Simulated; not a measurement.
# Is this Mg4Se stable against decomposition?

Level of theory: DFT PBE, scalar-relativistic, plane waves, PAW. All cells share a 420 eV cutoff and Γ-centred k meshes spaced at most about 0.3 Å⁻¹ (about 0.25 or finer for metals, 2π included). No spin polarisation.

Energies over the elements count from the elements' standard structures at the same level, with no fitted energy shifts.

All energies are static (0 K, no zero-point motion). The reference form of Se is held partly by dispersion forces, which this level lacks.

The competitors are the elements and 2 reference phases of this chemical system (from databases or known types: MgSe, MgSe2), relaxed at the same level; other known phases may be missing.

The candidate was reached from: Co4H type (P-3m1).

```
Mg Se
1.0
     3.61872    0.00000    0.00000
    -1.80936    3.13390    0.00000
     0.00000    0.00000   10.73149
Mg Se
4 1
Direct
  0.33333 0.66667 0.84468
  0.33333 0.66667 0.38596
  0.66667 0.33333 0.15532
  0.66667 0.33333 0.61404
  0.00000 0.00000 0.00000
```

**Question.** Into what would it decompose?

**Answer.** Its formation energy is -0.306 eV/atom. The lowest competing mixture at this composition is this:

| phase | space group | source | share of atoms | ΔE_f (eV/atom) |
| --- | --- | --- | --- | --- |
| Mg | - | element | 0.6000 | -0.0019 |
| MgSe | P6_3mc (No. 186) | Materials Project | 0.4000 | -1.261 |

The lowest database cell of Mg (-0.0019) lies slightly below the reference, hence the non-zero entry.

The mixture lies at -0.506 eV/atom, and the candidate lies 0.20 eV/atom above it (199 meV/atom from unrounded values). The candidate matches no cell in the subsets of the Crystallography Open Database and the Materials Project at hand. A phase this far over the hull is unlikely to be made.
